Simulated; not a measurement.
## B started on a C site in diamond, 64 atoms, charge +1

Method: DFT, PBEsol, PAW, plane waves.

Command:

```sh
dft run in.yaml --threads 2 --pin off --max-ram 20900MiB --runs-dir r --events-out ev --progress --plain --backend cuda --devices 0, --max-vram 18GiB
```

The input less its lattice and atoms:

```yaml
crystal:
  symmetry: { detect: false }
kpoints:
  mp_grid: { grid: [1, 1, 1], shift: [0.25, 0.25, 0.25] }
hamiltonian:
  xc: pbesol
total_charge: 1
scf:
  occupations: { method: fermi_dirac, width: 0.01 }
relax:
  f_tol: 0.03
  max_steps: 80
  escape_saddle: false
  adjacent_minimum: "off"
output:
  forces: true
  eigenvalues: true
  populations: true
  charged_corrections: { epsilon: 5.7 }
  write_density: true
  write_potential: true
  elf: true
  volumetric_format: npy
```

Start:

```xyz
64
Lattice="7.1076 0.0000 0.0000 0.0000 7.1076 0.0000 0.0000 0.0000 7.1076" Properties=species:S:1:pos:R:3 pbc="T T T"
C     7.0919    0.0037    0.0070
C     7.0979    7.0856    3.5779
C     7.0990    3.5378    7.0989
C     7.0870    3.5569    3.5470
C     3.5739    7.0750    7.1054
C     3.5466    0.0034    3.5460
C     3.5576    3.5679    7.0814
C     0.8936    0.9016    0.8890
C     0.9303    0.9065    4.4355
C     0.8795    4.4028    0.8898
C     0.9120    4.4396    4.4608
C     4.4430    0.8843    0.8774
C     4.4088    0.9022    4.4123
C     4.4293    4.4328    0.8929
C     4.4208    4.4276    4.4415
C     1.7887    1.7556    0.0044
C     1.7657    1.7835    3.5802
C     1.7917    5.3429    7.0938
C     1.7767    5.3444    3.5847
C     5.3567    1.7526    7.0802
C     5.3322    1.7907    3.5618
C     5.3179    5.3333    0.0575
C     5.3406    5.3556    3.5801
C     2.6627    2.6866    0.9201
C     2.6645    2.6274    4.4225
C     2.6372    6.2445    0.8711
C     2.7018    6.2466    4.4513
C     6.2036    2.6882    0.8607
C     6.2541    2.6576    4.4507
C     6.2633    6.2333    0.9046
C     6.2113    6.2179    4.4595
C     1.7913    0.0083    1.7596
C     1.7572    7.0881    5.2787
C     1.7676    3.5333    1.7697
C     1.7875    3.5453    5.3220
C     5.3415    7.0965    1.7638
C     5.3512    0.0102    5.3713
C     5.3175    3.5402    1.7583
C     5.3498    3.5375    5.3349
C     2.6978    0.8863    2.6548
C     2.7156    0.8609    6.2277
C     2.6465    4.4291    2.6708
C     2.6615    4.3975    6.2040
C     6.2198    0.8944    2.6951
C     6.2251    0.8648    6.1976
C     6.2153    4.4735    2.6909
C     6.2443    4.4246    6.2087
C     0.0237    1.7452    1.7872
C     7.0896    1.7608    5.3050
C     7.0968    5.3342    1.7567
C     0.0487    5.3106    5.3330
C     3.5671    1.7988    1.7867
C     3.5328    1.7603    5.3203
C     3.5895    5.3301    1.7422
C     3.5791    5.3257    5.3237
C     0.8983    2.6711    2.6662
C     0.8611    2.6984    6.2522
C     0.8933    6.2202    2.6106
C     0.8965    6.2002    6.2075
C     4.4763    2.6925    2.6726
C     4.4144    2.6538    6.2519
C     4.4633    6.2173    2.6510
C     4.4455    6.2454    6.2114
B     3.5850    3.5405    3.5582
```

Steps:

| step | energy less the first (eV) | largest force component (eV/Å) |
| --- | --- | --- |
| start | 0.000 | 3.085 |
| 1 | -1.752 | 1.424 |
| 2 | -2.207 | 0.219 |
| 3 | -2.217 | 0.066 |
| 4 | -2.218 | 0.050 |
| 5 | -2.219 | 0.018 |

A structure on the way, about -2.22 eV from the start:

```xyz
64
Lattice="7.1076 0.0000 0.0000 0.0000 7.1076 0.0000 0.0000 0.0000 7.1076" Properties=species:S:1:pos:R:3 pbc="T T T"
C     0.0101    7.1016    0.0030
C     0.0108    7.0990    3.5617
C     0.0078    3.5471    0.0002
C     0.0096    3.5472    3.5544
C     3.5709    7.1004    0.0034
C     3.5617    7.1029    3.5538
C     3.5615    3.5470    0.0023
C     0.8880    0.8912    0.8845
C     0.8830    0.8859    4.4367
C     0.8830    4.4440    0.8786
C     0.8847    4.4419    4.4396
C     4.4409    0.8864    0.8795
C     4.4405    0.8961    4.4349
C     4.4446    4.4408    0.8819
C     4.4652    4.4702    4.4595
C     1.7851    1.7724    0.0031
C     1.7813    1.7661    3.5613
C     1.7876    5.3225    0.0023
C     1.7925    5.3167    3.5614
C     5.3395    1.7710    0.0006
C     5.3481    1.7659    3.5571
C     5.3406    5.3247    0.0017
C     5.3470    5.3285    3.5628
C     2.6691    2.6659    0.8843
C     2.6193    2.6542    4.4558
C     2.6588    6.2272    0.8769
C     2.6715    6.2202    4.4393
C     6.2267    2.6677    0.8770
C     6.2163    2.6681    4.4378
C     6.2173    6.2206    0.8856
C     6.2244    6.2258    4.4364
C     1.7897    7.1015    1.7825
C     1.7876    7.1016    5.3305
C     1.7860    3.5480    1.7792
C     1.7788    3.5380    5.3428
C     5.3381    7.1006    1.7796
C     5.3400    7.1034    5.3324
C     5.3525    3.5366    1.7703
C     5.3465    3.5540    5.3376
C     2.6701    0.8931    2.6652
C     2.6596    0.8919    6.2152
C     2.6177    4.4785    2.6182
C     2.6697    4.4423    6.2140
C     6.2200    0.8907    2.6566
C     6.2169    0.8912    6.2137
C     6.2184    4.4408    2.6635
C     6.2260    4.4413    6.2212
C     0.0098    1.7712    1.7773
C     0.0080    1.7710    5.3330
C     0.0098    5.3229    1.7799
C     0.0088    5.3248    5.3329
C     3.5691    1.7653    1.7733
C     3.5687    1.7698    5.3365
C     3.5719    5.3145    1.7868
C     3.5706    5.3294    5.3383
C     0.8874    2.6650    2.6638
C     0.8803    2.6677    6.2228
C     0.8797    6.2288    2.6552
C     0.8900    6.2211    6.2138
C     4.4593    2.6528    2.6197
C     4.4439    2.6692    6.2112
C     4.4451    6.2195    2.6663
C     4.4409    6.2257    6.2196
B     3.5964    3.5230    3.5822
```

End:

```xyz
64
Lattice="7.1076 0.0000 0.0000 0.0000 7.1076 0.0000 0.0000 0.0000 7.1076" Properties=species:S:1:pos:R:3 pbc="T T T"
C     0.0096    7.1016    0.0033
C     0.0103    7.0990    3.5634
C     0.0068    3.5477    0.0004
C     0.0086    3.5476    3.5547
C     3.5696    7.0991    0.0039
C     3.5610    7.1019    3.5548
C     3.5610    3.5475    0.0024
C     0.8890    0.8917    0.8829
C     0.8845    0.8860    4.4360
C     0.8833    4.4456    0.8774
C     0.8865    4.4417    4.4386
C     4.4420    0.8861    0.8786
C     4.4414    0.8946    4.4353
C     4.4445    4.4415    0.8809
C     4.4658    4.4705    4.4598
C     1.7845    1.7717    0.0027
C     1.7797    1.7658    3.5620
C     1.7869    5.3230    0.0031
C     1.7931    5.3158    3.5631
C     5.3396    1.7708    0.0012
C     5.3457    1.7673    3.5596
C     5.3395    5.3247    0.0023
C     5.3459    5.3288    3.5643
C     2.6692    2.6666    0.8823
C     2.6224    2.6533    4.4547
C     2.6590    6.2281    0.8756
C     2.6724    6.2192    4.4391
C     6.2275    2.6683    0.8758
C     6.2176    2.6685    4.4383
C     6.2186    6.2208    0.8845
C     6.2251    6.2251    4.4362
C     1.7889    7.1014    1.7827
C     1.7866    7.1003    5.3310
C     1.7855    3.5493    1.7792
C     1.7773    3.5374    5.3442
C     5.3374    7.1004    1.7805
C     5.3400    7.1024    5.3336
C     5.3506    3.5374    1.7710
C     5.3453    3.5544    5.3392
C     2.6707    0.8925    2.6647
C     2.6618    0.8906    6.2147
C     2.6197    4.4803    2.6142
C     2.6698    4.4412    6.2131
C     6.2206    0.8908    2.6558
C     6.2186    0.8908    6.2124
C     6.2191    4.4414    2.6639
C     6.2264    4.4417    6.2206
C     0.0091    1.7716    1.7782
C     0.0077    1.7708    5.3331
C     0.0093    5.3230    1.7807
C     0.0083    5.3247    5.3334
C     3.5685    1.7660    1.7735
C     3.5660    1.7674    5.3391
C     3.5693    5.3159    1.7868
C     3.5706    5.3286    5.3397
C     0.8883    2.6665    2.6630
C     0.8818    2.6682    6.2215
C     0.8811    6.2285    2.6529
C     0.8904    6.2208    6.2127
C     4.4606    2.6537    2.6169
C     4.4443    2.6685    6.2116
C     4.4451    6.2192    2.6665
C     4.4423    6.2249    6.2191
B     3.5930    3.5238    3.5859
```

The run converged.


**Question.** How much energy did the relaxation gain, and which atom moved most?

**Answer.** 2.22 eV in 5 steps, from a start with small random displacements; atom 42 (C) moved 0.08 Å, the median atom 0.03 Å (drift of the whole cell removed).

The one k point has no symmetry partners, which can distort the end along one axis.

A run of the PBEsol relaxation behind this (64 atoms in its input) took 17 s of wall time on one NVIDIA H100 GPU, with 2 threads of AMD EPYC 7R13. The host was shared with other jobs. The program was a development build.
